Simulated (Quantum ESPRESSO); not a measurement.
Field gradients of WS2 from the PAW reconstruction of the field gradient on a scalar-relativistic PBE ground state (a modified build of Quantum ESPRESSO, JTH datasets). The input of pw.x:

```
&CONTROL
  calculation = 'scf'
  prefix = 'x'
  pseudo_dir = './pseudo'
  outdir = './out'
  tprnfor = .true.
/
&SYSTEM
  ibrav = 0
  nat = 3
  ntyp = 2
  ecutwfc = 40
  ecutrho = 160
  occupations = 'fixed'
  nbnd = 17
/
&ELECTRONS
  conv_thr = 1e-11
/
ATOMIC_SPECIES
W 183.840 W.GGA_PBE-JTH.UPF
S 32.060 S.GGA_PBE-JTH.UPF
CELL_PARAMETERS angstrom
    1.592435242577     0.919392691886     6.489800000000
   -1.592435048515     0.919393028010     6.489800000000
   -0.000000194062    -1.838785719896     6.489800000000
ATOMIC_POSITIONS crystal
W      0.000670000000     0.000670000000     0.000670000000
S      0.414113000000     0.414113000000     0.414113000000
S      0.253920000000     0.253920000000     0.253920000000
K_POINTS automatic
8 8 8 0 0 0
```
Geometry: a computed entry of the Materials Project; it was not checked against measured cells. It is WS2 in R3m; whether this form has been observed was not checked. Stability against distortions was not tested. Forces on the atoms reach 0.21 eV/Å at this level. The run has no spin polarisation.

Vzz is the sum of three terms, each taken along its main axis: the smooth valence density, the ions (nucleus and frozen core) with the augmentation charges of all other spheres, and the all-electron minus smooth density in the atom's own sphere. The split hangs on the datasets.  Cores are frozen. Against all-electron runs on small test molecules, this scheme's |Vzz| missed by −3 % on S. W had no test against all-electron runs. Spin–orbit coupling is left out, a limit on W.

| site | smooth valence density | ions and other spheres | own sphere | Vzz (a.u.) |
|---|---|---|---|---|
| W (atom 1) | 0.146 | -0.154 | … | … |
| S1 (atom 2) | -0.036 | -0.004 | … | … |
| S2 (atom 3) | -0.036 | -0.004 | … | … |

Q: Some entries are withheld; supply them.

A: 
- W (atom 1), own sphere: -1.640
- W (atom 1), Vzz (a.u.): -1.648
- S1 (atom 2), own sphere: -0.453
- S1 (atom 2), Vzz (a.u.): -0.493
- S2 (atom 3), own sphere: -0.459
- S2 (atom 3), Vzz (a.u.): -0.500
